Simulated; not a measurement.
HfC (CsCl type, Pm-3m) at seven volumes, DFT-PBEsol with PAW potentials, scaled uniformly. One row is withheld.

```
V (Å³/atom)  P (GPa)
-----------  -------
10.743         25.16
11.097         15.52
11.451          7.18
11.805          0.00
12.159         -6.15
12.513        -11.41
12.868             ?
```

Problem. Fit the shown pressures and predict the withheld one.

Solution. P = (3/2)B₀(x^(7/2) − x^(5/2))[1 + (3/4)(B′ − 4)(x − 1)] with x = (V₀/V)^(2/3). Least squares on the six rows gives V₀ = 11.806 Å³/atom, B₀ = 221 GPa, B′ = 4.00. At V = 12.868, x = 0.9442 and P = -16.03 GPa. The run itself gave -15.90 GPa.

A made-up cell: these elements were put on the sites of a structure type; neither database checked (COD, Materials Project) lists it. It is not the phase usual at ambient conditions (space group No. 225). Symmetry was held in the PBEsol relaxation. At this level the phase is mechanically unstable. No spin polarisation was allowed. Scalar-relativistic: spin–orbit coupling is off unless named, which matters more the heavier the elements.

Potentials: the earlier of the program's two PAW sets. The files were generated under PBE; for other functionals the program regenerates the frozen cores, and for LDA and PBEsol the local potential too.
